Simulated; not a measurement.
LaOF:
```yaml
crystal:
  lattice:
    - [4.04006, 0.00000, 0.00000]
    - [0.00000, 4.04006, 0.00000]
    - [0.00000, 0.00000, 5.77792]
  atoms:
    - { symbol: La, position: [0.50000, 0.00000, 0.71610] }
    - { symbol: La, position: [0.00000, 0.50000, 0.28390] }
    - { symbol: O, position: [0.00000, 0.00000, 0.50000] }
    - { symbol: O, position: [0.50000, 0.50000, 0.50000] }
    - { symbol: F, position: [0.50000, 0.50000, 0.00000] }
    - { symbol: F, position: [0.00000, 0.00000, 0.00000] }
```

Relaxed with PBEsol. Special points in fractions of this cell's reciprocal vectors: Γ (0.000, 0.000, 0.000); X (0.000, 0.500, 0.000); M (0.500, 0.500, 0.000); Z (0.000, 0.000, 0.500); R (0.000, 0.500, 0.500); A (0.500, 0.500, 0.500).

Task: List the band energies nearest the valence-band maximum at these points for plane-wave PAW PBEsol.

Result: In eV from the valence-band maximum; about four levels below and three above (degenerate sets whole), none deeper than 8.9 eV; points with the same levels are listed once.

```csv
k,below,above
Γ,-1.42 -1.42 -1.21 -0.38 -0.38,4.92 5.04 5.13
X,-1.31 -1.31 -0.44 -0.44,4.91 4.91 5.47 5.47 5.47 5.47
M,-0.58 -0.58 -0.34 -0.34,4.78 4.78 5.20 5.20
Z,-1.48 -1.48 -0.24 -0.24,5.03 5.16 5.43
R,-1.13 -1.13 -0.61 -0.61,4.98 4.98 5.42 5.42
A,-0.59 -0.59 -0.37 -0.37,4.62 4.62 5.31 5.31
```

Space group P4/nmm. The workflow started from a Materials Project entry (that database holds measured and hypothetical structures alike); the Crystallography Open Database copy checked does not list it. COD files the formula under space group No. 166, so this cell is another polymorph or a model. Whether it is the stable phase at ambient conditions was not checked. The cell was relaxed with PBEsol under the symmetry of its start; its stability against distortions is not shown here. Scalar-relativistic: spin–orbit coupling is off unless named, which matters more the heavier the elements.

Potentials: the later of the program's two PAW sets.
